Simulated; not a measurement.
Input file for the program:

Input:
```yaml
crystal:
  lattice:
    - [0.0, 2.9017562951, 2.9017562951]
    - [2.9017562951, 0.0, 2.9017562951]
    - [2.9017562951, 2.9017562951, 0.0]
  atoms:
    - { symbol: Sb, position: [0.0, 0.0, 0.0] }
    - { symbol: Ga, position: [0.5, 0.5, 0.5] }
kpoints:
  mp_grid: { grid: [12, 12, 12] }
basis: { xc_grid: 2 }
hamiltonian:
  xc: pbe
  pseudopotentials: { kind: paw }
scf:
  occupations: { method: gaussian, width: 0.05 }
relax:
  f_tol: 0.01
  max_steps: 60
  cell: { stress_tol: 0.008 }
output: { eigenvalues: true }
```

Output (shortened):

```
Pseudopotential: Sb, paw, valence charge 15
Pseudopotential: Ga, paw, valence charge 13
Functional definition: PBE
Crystal: 2 atoms, lattice volume = 48.867 Å³
Basis set: ecut = 420 eV, 941 PW (Γ), exchange–correlation on 60×60×60 points (8 copies of the dense FFT grid, shifted against one another)
Bands: 18, of which v1, the nominal top of the filled ones, is band 14 counted from 1 (13 counted from 0)
Symmetry: 48 space group operations
Space group: Fm-3m (ITA 225), of the structure as read, at distance tolerance 3.7e-5 Å
k-points: 72 of 1728
SCF iter   1: F=—  HF=-10267.419010 eV  |F-HF|=—  |Δ(HF+E_count)|=         —  Δρ=1.31e-3  dr2=1.07e-3  ethr=1.77e-3  ⟨swp⟩=5.9  Hψ=6391  notcnv=0
preconditioner: auto → Kerker (q_TF=auto, 2.486 Å⁻¹)
SCF iter   2: F=—  HF=-10267.417967 eV  |F-HF|=—  |Δ(HF+E_count)|=   1.04e-3  Δρ=9.92e-4  dr2=7.34e-4  ethr=3.82e-6  ⟨swp⟩=2.0  Hψ=2736  notcnv=0
SCF iter   3: F=—  HF=-10267.417950 eV  |F-HF|=—  |Δ(HF+E_count)|=   1.73e-5  Δρ=4.65e-4  dr2=1.17e-4  ethr=2.62e-6  ⟨swp⟩=2.2  Hψ=2252  notcnv=0
SCF iter   4: F=—  HF=-10267.417948 eV  |F-HF|=—  |Δ(HF+E_count)|=   1.23e-6  Δρ=2.66e-4  dr2=2.49e-5  ethr=4.18e-7  ⟨swp⟩=2.0  Hψ=1926  notcnv=0
SCF iter   5: F=—  HF=-10267.417943 eV  |F-HF|=—  |Δ(HF+E_count)|=   5.22e-6  Δρ=2.31e-4  dr2=1.41e-5  ethr=8.88e-8  ⟨swp⟩=2.4  Hψ=2179  notcnv=0
SCF iter   6: F=—  HF=-10267.417939 eV  |F-HF|=—  |Δ(HF+E_count)|=   3.80e-6  Δρ=3.21e-5  dr2=3.87e-7  ethr=5.05e-8  ⟨swp⟩=2.0  Hψ=2286  notcnv=0
SCF iter   7: F=-10267.417940 eV  HF=-10267.417940 eV  |F-HF|=2.84e-8  |Δ(HF+E_count)|=   1.60e-7  Δρ=1.10e-5  dr2=3.49e-8  ethr=3.57e-10  ⟨swp⟩=6.2  Hψ=5746  notcnv=0
SCF 1 converged in 7 iterations: F = -10267.417940 eV  dr2 = 3.49e-8
relax step   1: F+E_penalty+E_count = -10267.41793962 eV  Δ(F+E_penalty+E_count) = +0.000e0 eV  max|allowed force component| = 0.0 eV/Å  Δτ_max = 0.0000 Å  P = -0.163 GPa  Ω = 48.867 Å³  (7 SCF iters, dr2 threshold 1.00e-7 eV, accepted)
Crystal: 2 atoms, lattice volume = 48.653 Å³
iter 1 solved again at ethr=1.36e-8 eV; its pass at ethr=3.10e-3 eV (dr2=3.80e-6 eV) is discarded
SCF iter   1: F=—  HF=-10267.418051 eV  |F-HF|=—  |Δ(HF+E_count)|=         —  Δρ=9.02e-5  dr2=3.29e-6  ethr=1.36e-8  ⟨swp⟩=3.0  Hψ=8128  notcnv=0
preconditioner: auto → Kerker (q_TF=auto, 2.488 Å⁻¹)
SCF iter   2: F=—  HF=-10267.418051 eV  |F-HF|=—  |Δ(HF+E_count)|=   1.44e-7  Δρ=6.01e-5  dr2=1.49e-6  ethr=1.18e-8  ⟨swp⟩=1.0  Hψ=1296  notcnv=0
SCF iter   3: F=—  HF=-10267.418051 eV  |F-HF|=—  |Δ(HF+E_count)|=   4.62e-7  Δρ=1.12e-5  dr2=8.43e-8  ethr=5.33e-9  ⟨swp⟩=1.8  Hψ=1412  notcnv=0
SCF iter   4: F=-10267.418051 eV  HF=-10267.418051 eV  |F-HF|=1.77e-8  |Δ(HF+E_count)|=   5.39e-8  Δρ=6.05e-6  dr2=2.08e-8  ethr=2.37e-10  ⟨swp⟩=4.4  Hψ=4371  notcnv=0
SCF 2 converged in 4 iterations: F = -10267.418051 eV  dr2 = 2.08e-8
relax step   2: F+E_penalty+E_count = -10267.41805115 eV  Δ(F+E_penalty+E_count) = -1.115e-4 eV  max|allowed force component| = 0.0 eV/Å  Δτ_max = 0.0000 Å  P = +0.077 GPa  Ω = 48.653 Å³  energy of the carried Pulay correction = +5.337e-5 eV  (4 SCF iters, …
Crystal: 2 atoms, lattice volume = 48.721 Å³
iter 1 solved again at ethr=1.33e-9 eV; its pass at ethr=3.10e-3 eV (dr2=3.73e-7 eV) is discarded
SCF iter   1: F=—  HF=-10267.418050 eV  |F-HF|=—  |Δ(HF+E_count)|=         —  Δρ=3.01e-5  dr2=3.43e-7  ethr=1.33e-9  ⟨swp⟩=3.0  Hψ=8142  notcnv=0
preconditioner: auto → Kerker (q_TF=auto, 2.488 Å⁻¹)
SCF iter   2: F=—  HF=-10267.418050 eV  |F-HF|=—  |Δ(HF+E_count)|=   9.34e-8  Δρ=1.97e-5  dr2=1.49e-7  ethr=1.22e-9  ⟨swp⟩=2.0  Hψ=1712  notcnv=0
SCF iter   3: F=—  HF=-10267.418050 eV  |F-HF|=—  |Δ(HF+E_count)|=   4.48e-8  Δρ=6.89e-6  dr2=1.87e-8  ethr=5.31e-10  ⟨swp⟩=2.0  Hψ=1911  notcnv=0
SCF iter   4: F=-10267.418050 eV  HF=-10267.418050 eV  |F-HF|=1.55e-9  |Δ(HF+E_count)|=   7.16e-9  Δρ=2.33e-6  dr2=3.64e-9  ethr=5.25e-11  ⟨swp⟩=4.8  Hψ=4353  notcnv=0
SCF 3 converged in 4 iterations: F = -10267.418050 eV  dr2 = 3.64e-9
relax step   3: F+E_penalty+E_count = -10267.41805029 eV  Δ(F+E_penalty+E_count) = +8.666e-7 eV  max|allowed force component| = 0.0 eV/Å  Δτ_max = 0.0000 Å  P =  0.000 GPa  Ω = 48.721 Å³  energy of the carried Pulay correction = +3.632e-5 eV  (4 SCF iters, …
Crystal: 2 atoms, lattice volume = 48.721 Å³
iter 1 solved again at ethr=2.34e-7 eV; its pass at ethr=3.10e-3 eV (dr2=6.55e-5 eV) is discarded
SCF iter   1: F=—  HF=-10267.418019 eV  |F-HF|=—  |Δ(HF+E_count)|=         —  Δρ=4.06e-6  dr2=5.05e-9  ethr=2.34e-7  ⟨swp⟩=2.9  Hψ=9539  notcnv=0
preconditioner: auto → Kerker (q_TF=auto, 2.488 Å⁻¹)
SCF iter   2: F=—  HF=-10267.418018 eV  |F-HF|=—  |Δ(HF+E_count)|=   5.42e-7  Δρ=3.09e-6  dr2=3.56e-9  ethr=1.80e-11  ⟨swp⟩=2.9  Hψ=2861  notcnv=0
SCF iter   3: F=—  HF=-10267.418018 eV  |F-HF|=—  |Δ(HF+E_count)|=   1.15e-9  Δρ=8.44e-7  dr2=5.26e-10  ethr=1.27e-11  ⟨swp⟩=2.4  Hψ=1728  notcnv=0
SCF iter   4: F=—  HF=-10267.418018 eV  |F-HF|=—  |Δ(HF+E_count)|=  1.53e-10  Δρ=4.42e-7  dr2=1.41e-10  ethr=1.88e-12  ⟨swp⟩=2.0  Hψ=1927  notcnv=0
SCF iter   5: F=—  HF=-10267.418018 eV  |F-HF|=—  |Δ(HF+E_count)|=  5.09e-11  Δρ=2.81e-7  dr2=3.49e-11  ethr=5.02e-13 (applied; sched 1.00e-12)  ⟨swp⟩=2.0  Hψ=1937  notcnv=0
SCF iter   6: F=—  HF=-10267.418018 eV  |F-HF|=—  |Δ(HF+E_count)|=  1.82e-12  Δρ=8.34e-8  dr2=4.60e-12  ethr=1.25e-13 (applied; sched 1.00e-12)  ⟨swp⟩=2.0  Hψ=1900  notcnv=0
SCF iter   7: F=—  HF=-10267.418018 eV  |F-HF|=—  |Δ(HF+E_count)|=  1.82e-12  Δρ=4.18e-8  dr2=8.00e-13  ethr=1.64e-14 (applied; sched 1.00e-12)  ⟨swp⟩=2.0  Hψ=1575  notcnv=0
SCF iter   8: F=-10267.418018 eV  HF=-10267.418018 eV  |F-HF|=1.82e-12  |Δ(HF+E_count)|=  1.82e-12  Δρ=6.33e-9  dr2=3.05e-14  ethr=1.00e-12  ⟨swp⟩=4.6  Hψ=4371  notcnv=0
SCF 4 converged in 8 iterations: F = -10267.418018 eV  dr2 = 3.05e-14
relax step   4: F+E_penalty+E_count = -10267.41801803 eV  Δ(F+E_penalty+E_count) = +3.226e-5 eV  max|allowed force component| = 0.0 eV/Å  Δτ_max = 0.0000 Å  P =  0.000 GPa  Ω = 48.721 Å³  stress off target by 8.50e-5 GPa  SCF on the basis re-selected at this …
basis re-selected at this cell: Δ(F+E_penalty+E_count) = +3.226e-5 eV, ΔP = +0.000 GPa vs the last step
the relaxation is at rest under the 48 symmetry operations that the run kept from its start: a minimum is not shown …
SCF converged after 8 iterations
Free energy (F): -10267.418018 eV
Harris-Foulkes:  -10267.418018 eV  (|F-HF|=1.82e-12)
Internal energy: -10267.416495 eV  (E = F + TS)
E sigma→0 (E₀):  -10267.417257 eV
Entropy (-TS):   -0.001523 eV (-0.761 meV/atom)
Fermi energy:    9.665526 eV
--- Per-component energies (eV) ---
  E_band       = -203.946346
  E_kinetic    = 321.523199
  E_local      = -3412.852530  (includes V_loc(G=0)·N_el)
  E_nonlocal   = 785.480621
  E_hartree    = 1579.376858
  E_xc         = -207.339710
  E_vxc        = -153.881476  (∫ρ·V_xc dr)
  E_paw        = -6562.544779  (= ΣΔE_a)
  E_vpaw       = -902.969753  (= ΣTr[D̂ρ^β])
  E_aug_tail   = -0.000122  (compensation charges beyond the density's cutoff)
  E_ewald      = -2771.060032
  E_smearing   = -0.001523  (= −TS)
  E_closure    = 0.000000  (closes the sum)
  Σ components = -10267.418018   (vs F -10267.418018, Δ=0.00e0)
  [band-id]    e_kinetic+e_local+e_nonlocal+2·e_hartree+e_vxc+e_vpaw+e_augmentation_tail = -203.946346   (vs E_band -203.946346, Δ=-5.76e-7)
--- Forces (eV/Å), atoms counted from 1 ---
  atom   1  Sb     0.00000000     0.00000000     0.00000000
  atom   2  Ga     0.00000000     0.00000000     0.00000000
  max |Σ_I F_I| component: 0.0 eV/Å
--- Stress (GPa, compression-positive) ---
       -0.000085       0.000000       0.000000
        0.000000      -0.000085       0.000000
        0.000000       0.000000      -0.000085
  P = ⅓ Tr σ = -0.0001 GPa (-0.001 kbar)
--- Band table (eV; the first three rows and the last of 72) ---
  k-point 0: bands = ["-19.1766", "-19.1766", "-19.1668", "-19.1668", "-19.1668", "-5.1549", "-5.1549", "-5.1377", "-5.1377", "-5.1377", "-2.1037", "9.3776", "9.8021", "9.8021", "9.8021", "15.8017", "15.8017", "15.8017"]
  k-point 1: bands = ["-19.1765", "-19.1765", "-19.1666", "-19.1664", "-19.1664", "-5.1562", "-5.1562", "-5.1378", "-5.1370", "-5.1370", "-2.0171", "8.1897", "9.7985", "9.7985", "10.7594", "15.2860", "15.2860", "15.4231"]
  k-point 2: bands = ["-19.1765", "-19.1765", "-19.1662", "-19.1653", "-19.1653", "-5.1599", "-5.1599", "-5.1383", "-5.1348", "-5.1348", "-1.7592", "6.7334", "9.8012", "9.8012", "11.5049", "14.3389", "14.3389", "14.7333"]
  k-point 71: bands = ["-19.1797", "-19.1737", "-19.1632", "-19.1632", "-19.1560", "-5.2115", "-5.1631", "-5.1334", "-5.1334", "-5.1155", "1.1333", "3.8887", "5.6819", "5.6819", "11.7357", "12.9291", "16.4148", "16.4148"]
--- Relaxed structure (3 steps of the walk, 3 accepted, 1 SCFs on fresh bases) ---
  F+E_penalty+E_count = -10267.41801803 eV   max|allowed force component| = 0.0 eV/Å   (the final SCF, on the basis selected at the relaxed cell)
  cell:  # Å, volume = 48.7212 Å³
    - [0.0, 2.8988746075244585, 2.8988746075244585]
    - [2.8988746075244585, 0.0, 2.8988746075244585]
    - [2.8988746075244585, 2.8988746075244585, 0.0]
  atoms:
    - { symbol: Sb, position: [0.0, 0.0, 0.0] }
    - { symbol: Ga, position: [0.5, 0.5, 0.5] }
```

Cost: roughly 17 core-seconds on shared cores.

The start of the workflow was typed in or built on a structure type; neither database checked (COD, Materials Project) lists it. It is not the phase usual at ambient conditions (space group No. 216). Symmetry was held in the PBE relaxation; whether a distortion lowers the energy is not shown. Spin–orbit coupling is left out wherever it is not named.

Potentials: the later of the program's two PAW sets.

The program is a plane-wave DFT code.
